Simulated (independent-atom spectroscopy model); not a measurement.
Calculated thin-foil intensities (RBEB ionisation, xraylib yields and rates) for an ideal detector. Only a fixed set of main lines is modelled (Kα, Kβ; from Sc Lℓ, Lη, Lα, Lβ1-4,6,15, Lγ1-3; from Gd Mα and Mβ, which are rough), and Siegbahn partners within 80 eV are merged at their weighted mean. Lines under 0.5 % are left out. Conditions: 200 keV beam, spectrum up to 40 keV.

Problem. Which composition gives this spectrum?

```tsv
energy (keV)	relative intensity
0.743	1.4
0.851	19.2
0.868	5.3
0.940	1.0
1.792	3.9
1.876	1.4
2.010	37.7
2.042	100.0
2.124	41.3
2.136	1.7
2.171	0.63
2.196	6.6
2.219	1.2
2.304	0.51
2.503	0.96
7.472	20.5
8.265	2.8
15.691	17.6
15.775	33.7
17.662	8.4
17.969	1.2
```

In this model the signal per atom, relative to the largest, is 0.923 for the peak at 7.472, 1.00 for the peak at 2.042, 0.849 for the peak at 2.010.

A. ZrNi₄P₂
B. Zr₉Ni₂P₄
C. Zr₂NiP
D. Zr₂Ni₁₂P₇

Solution. B. Assignments: 0.743 Ni Lℓ, 0.851 Ni Lα1,2, 0.868 Ni Lβ1, 0.940 Ni Lβ3,4, 1.792 Zr Lℓ, 1.876 Zr Lη, 2.010 P Kα1,2, 2.042 Zr Lα1,2, 2.124 Zr Lβ1, 2.136 P Kβ1,3, 2.171 Zr Lβ6, 2.196 Zr Lβ3,4, 2.219 Zr Lβ2,15, 2.304 Zr Lγ1, 2.503 Zr Lγ2,3, 7.472 Ni Kα1,2, 8.265 Ni Kβ1,3, 15.691 Zr Kα2, 15.775 Zr Kα1, 17.662 Zr Kβ1,3, 17.969 Zr Kβ2. Intensity over signal per atom gives Ni 20.5/0.923 ≈ 22, Zr 100.0/1.00 ≈ 100, P 37.7/0.849 ≈ 44, in the ratio 2 : 9 : 4.
